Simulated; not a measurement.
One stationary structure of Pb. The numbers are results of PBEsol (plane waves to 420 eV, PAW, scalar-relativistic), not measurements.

```
CELL_PARAMETERS angstrom
      3.47215     0.00000     0.00000
     -1.73607     3.00697     0.00000
      0.00000     0.00000     5.72794
ATOMIC_POSITIONS crystal
  Pb 0.33333 0.66667 0.25000
  Pb 0.66667 0.33333 0.75000
```

Question: Find the space group and the Wyckoff positions (tolerance 0.01 Å).

Answer: Space group P6₃/mmc (No. 194); a = b = 3.472 Å, c = 5.728 Å, α = β = 90.00°, γ = 120.00°

| atom | site | symmetry | x | y | z |
|---|---|---|---|---|---|
| Pb | 2c | -6m2 | 0.3333 | 0.6667 | 0.2500 |

This is the hcp (Mg type).

Question: Give the shortest distances between elements (the closest pairs, up to four, under 3.6 Å).

Answer: Pb–Pb 3.47 Å.

Volume per atom: 29.90 Å³
Band gap: zero (metallic)
Density of states at the Fermi level: about 0.33 states/eV/atom (0.05 eV Fermi–Dirac broadening, 15×15×8 k-mesh)

No spin polarisation in the result.

The run could not lose the symmetry of its start.

It was reached from a disturbed copy of a P6/mmm (No. 191) cell (AFLOW prototype A_hP1_191_a (A_f, as in Sn)), against which it lies -0.10 eV/atom.

The relaxed structure has the type that Pb is known to take under pressure; here it was relaxed at zero pressure, from a generated start.
